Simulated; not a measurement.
SnO:
```cif
data_OSn
_chemical_formula_sum 'O1 Sn1'
_space_group_name_H-M_alt 'P 1'
_space_group_IT_number 1
_cell_length_a 3.80104
_cell_length_b 3.80104
_cell_length_c 3.80104
_cell_angle_alpha 60.000
_cell_angle_beta 60.000
_cell_angle_gamma 60.000
loop_
_space_group_symop_operation_xyz
  'x, y, z'
loop_
_atom_site_label
_atom_site_type_symbol
_atom_site_fract_x
_atom_site_fract_y
_atom_site_fract_z
_atom_site_occupancy
O1 O 0.25000 0.25000 0.25000 1
Sn1 Sn 0.00000 0.00000 0.00000 1
```

Relaxed with PBEsol.

### Question
Which orbitals make up the states near the Fermi level in plane-wave PAW PBEsol?

### Answer
Within 0.5 eV of the Fermi level: O 2p 41 %, Sn 5s 30 %, Sn 5p 23 %. Projections are on Löwdin-orthogonalised atomic valence shells; empty p or d shells of many metals are not among them.

### Question
Tabulate the density of states.

### Answer
States/eV per cell of 2 atoms, in 0.25 eV bins, energy from the Fermi level.

```
E (eV)  total  O 2p  Sn 5p  Sn 5s
------  -----  ----  -----  -----
-7.85    5.04  1.99   0.26   2.68
-7.60    1.00  0.35   0.08   0.51
-7.35    0.51  0.15   0.04   0.26
-7.10    0.30  0.08   0.02   0.17
-6.85    0.18  0.03   0.01   0.11
-6.60    0.09  0.01   0.00   0.06
-6.35    0.02  0.00   0.00   0.01
-6.10    0.00  0.00   0.00   0.00
-5.85    0.04  0.03   0.01   0.00
-5.60    1.56  1.03   0.49   0.03
-5.35    1.66  1.14   0.46   0.04
-5.10    2.14  1.56   0.51   0.04
-4.85    2.71  2.09   0.55   0.04
-4.60    2.80  2.28   0.46   0.03
-4.35    2.94  2.53   0.36   0.02
-4.10    1.68  1.51   0.14   0.01
-3.85    0.47  0.44   0.02   0.00
-3.60    0.06  0.05   0.00   0.00
-3.35    0.11  0.08   0.01   0.01
-3.10    0.17  0.12   0.02   0.02
-2.85    0.24  0.15   0.04   0.04
-2.60    0.34  0.19   0.06   0.07
-2.35    0.52  0.24   0.11   0.13
-2.10    0.60  0.27   0.13   0.15
-1.85    0.64  0.29   0.14   0.16
-1.60    0.69  0.31   0.14   0.18
-1.35    0.74  0.33   0.15   0.19
-1.10    0.79  0.35   0.17   0.21
-0.85    0.86  0.37   0.20   0.23
-0.60    0.93  0.37   0.24   0.25
-0.35    0.84  0.35   0.18   0.25
-0.10    0.52  0.26   0.05   0.19
0.15     0.29  0.11   0.08   0.09
0.40     0.33  0.09   0.15   0.07
0.65     0.43  0.10   0.22   0.07
0.90     0.57  0.13   0.32   0.07
1.15     0.86  0.21   0.50   0.08
1.40     1.30  0.36   0.75   0.09
1.65     1.95  0.62   1.03   0.15
1.90     0.87  0.21   0.49   0.12
2.15     0.45  0.08   0.27   0.08
2.40     0.28  0.04   0.18   0.05
2.65     0.62  0.07   0.43   0.05
2.90     1.03  0.13   0.71   0.06
3.15     1.01  0.13   0.70   0.05
3.40     1.01  0.13   0.71   0.04
3.65     1.00  0.13   0.71   0.03
3.90     0.97  0.12   0.70   0.02
4.15     0.96  0.11   0.72   0.01
4.40     1.17  0.13   0.90   0.01
4.65     3.22  0.35   2.59   0.00
```

Space group F-43m (zinc blende). The start of the workflow was typed in or built on a structure type; neither database checked (COD, Materials Project) lists it. It is not the phase usual at ambient conditions (space group No. 129). The PBEsol relaxation kept the symmetry of its start. At this level the phase is mechanically unstable. The volume moved by 16 % from the start of the relaxation. Scalar-relativistic: spin–orbit coupling is off unless named, which matters more the heavier the elements.

Potentials: the earlier of the program's two PAW sets. The files were generated under PBE; for other functionals the program regenerates the frozen cores, and for LDA and PBEsol the local potential too.
